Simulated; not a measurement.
A starting guess for Ba:

```yaml
crystal:
  lattice:
    - [-2.51000, 2.51000, 2.51000]
    - [2.51000, -2.51000, 2.51000]
    - [2.51000, 2.51000, -2.51000]
  atoms:
    - { symbol: Ba, position: [0.00000, 0.00000, 0.00000] }
```

Problem. What pressure does DFT-r²SCAN with PAW potentials find here?

Solution. 0.3 GPa.

Problem. Cell and atoms are relaxed under the start's symmetry. What changes?

Solution. The volume grows by 3.2 % and the energy changes by -2 meV/atom; space group Im-3m. Structure at the end of this first relaxation, on a coarse k-mesh:
```yaml
crystal:
  lattice:
    - [-2.53637, 2.53637, 2.53637]
    - [2.53637, -2.53637, 2.53637]
    - [2.53637, 2.53637, -2.53637]
  atoms:
    - { symbol: Ba, position: [0.00000, 0.00000, 0.00000] }
```

Symmetry was held in the r²SCAN relaxation. Scalar-relativistic: spin–orbit coupling is off unless named, which matters more the heavier the elements.

Potentials: the later of the program's two PAW sets.
